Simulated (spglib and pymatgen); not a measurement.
GaFe₃: a form to analyse

GaFe$_{3}$: cubic, a = 5.7832 Å, b = 5.7832 Å, c = 5.7832 Å, α = 90.00°, β = 90.00°, γ = 90.00°.

**Question.** Give the spacings of the planes (-2 3 2) and (120) and the angle between them.

**Answer.** d(-2 3 2) = 1.403 Å, d(120) = 2.586 Å, angle between normals 64.3°; both lie in the zone [-4 2 -7].

**Question.** Compute d for (1 3 -2) and (-2 2 1) and their interplanar angle.

**Answer.** d(1 3 -2) = 1.546 Å, d(-2 2 1) = 1.928 Å, angle between normals 79.7°; both lie in the zone [738].

**Question.** Give the spacings of the planes (-2 1 2) and (-1 1 2) and the angle between them.

**Answer.** d(-2 1 2) = 1.928 Å, d(-1 1 2) = 2.361 Å, angle between normals 17.7°; both lie in the zone [0 2 -1].

Coordinates from mp-672661 of the Materials Project (computed, not measured). (spglib and pymatgen; tolerance 0.01 Å.)
